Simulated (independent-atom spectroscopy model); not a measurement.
k-ratios are calculated against notional pure-element standards by Monte Carlo with 8000 tracks; absorption is included, secondary fluorescence is not, and H to Be give no line.

Q: At 15 keV and take-off angle 40° a compound of density 3.72 g/cm³ gives the k-ratios Pa Mα 0.448, Cl Kα 0.457. It holds only these elements. What is its simplest formula?

A: The composition follows by iterating the matrix correction: PaCl₅, with mass fractions Pa 56.6 %, Cl 43.4 %. The matrix corrections, mass fraction over k-ratio, are Pa 1.26, Cl 0.95; the escaping fractions of the generated X-rays are Pa 0.78, Cl 0.84.

Run: 2.4 s of CPU time on 1 thread of Intel(R) Xeon(R) Processor @ 2.60GHz (shared host), peak memory 0.87 GiB. The time includes the standards where they had not yet been cached.
